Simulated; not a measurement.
hypothetical La (diamond)

```
CELL_PARAMETERS angstrom
      0.00000     3.28162     3.28162
      3.28162     0.00000     3.28162
      3.28162     3.28162     0.00000
ATOMIC_POSITIONS crystal
  La 0.75000 0.75000 0.75000
  La 0.50000 0.50000 0.50000
```

The slice is a {100} plane (indices of the conventional cell) through the point (0.750, 0.750, 0.750) (fractional), spanned by u = [100] and v = [0 1 -1] in vectors of this cell: u (4.64 Å) and v (4.64 Å, at 90° to u). It covers one period; positions are fractions (u, v).

All values below come from PBEsol (plane waves to 420 eV, PAW, scalar-relativistic). k mesh 12×12×12. These are valence fields of a PAW run, semicore shells included where kept as valence: close to a nucleus they are smooth pseudo fields. La is run without spin polarisation. La was placed on the diamond prototype; in this space group it isn't among the measured cells at hand, so it is a hypothetical phase, unless it forms under other conditions; the measured ambient cells at hand have space group No. 194 or 225. La was relaxed with its symmetry unable to fall. The nearest La atoms are 2.84 Å apart, closer than 0.75 of their covalent radii's sum; the whole map is unchecked for such short contacts.

Task: Sketch the electrostatic potential energy of an electron, from the cell's mean on this plane as a map.

Result: 
```
v \ u  0.00  0.10  0.20  0.30  0.40  0.50  0.60  0.70  0.80  0.90
-----  ----  ----  ----  ----  ----  ----  ----  ----  ----  ----
0.90      x     x  <2.0   2.6   5.7   6.2   5.7   2.6  <2.0     x
0.75   <2.0  <2.0   3.6   6.9   8.1   8.4   8.1   6.9   3.6  <2.0
0.60    5.0   5.7   7.3   8.8   9.6   9.8   9.6   8.8   7.3   5.7
0.45    5.4   6.1   7.6   9.0   9.8  10.0   9.8   9.0   7.6   6.1
0.30   <2.0   2.6   5.6   7.8   8.8   9.0   8.8   7.8   5.6   2.6
0.15      x     x  <2.0   4.1   6.5   6.9   6.5   4.1  <2.0     x
0.00      x     x     x  <2.0   5.0   5.5   5.0  <2.0     x     x
```

Values: electrostatic potential energy of an electron, from the cell's mean, in eV. Points within 1 Å of a nucleus are blanked (x), as the pseudised field means little there. Values under 2 eV are set to 2. The zero, the cell's mean, hangs on the PAW cores.
